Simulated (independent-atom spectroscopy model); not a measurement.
Simulated ion backscattering from a thin film (Rutherford cross sections with L'Ecuyer screening, mean atomic weights, no energy loss or resonances); ideal resolution, and atoms about as light as the ion give no peak. Conditions: 2 MeV ⁴He ions, scattering angle 150°.

Task: Which composition gives this spectrum?

| energy (keV) | relative intensity |
| --- | --- |
| 169 | 2.1 |
| 1231 | 17.5 |
| 1252 | 100.0 |
| 1659 | 97.6 |

In this model the signal per atom, relative to the largest, is 0.00361 for the peak at 169, 0.180 for the peak at 1231, 0.205 for the peak at 1252, 1.00 for the peak at 1659.

A. Li₄P₂S₃Br
B. Li₁₂P₃S₅Br₂
C. Li₆PS₅Br
D. Li₄PS₃Br₂

Result: C. Assignments: 169 Li, 1231 P, 1252 S, 1659 Br. Intensity over signal per atom gives Li 2.1/0.00361 ≈ 590, P 17.5/0.180 ≈ 98, S 100.0/0.205 ≈ 490, Br 97.6/1.00 ≈ 98, in the ratio 6 : 1 : 5 : 1.
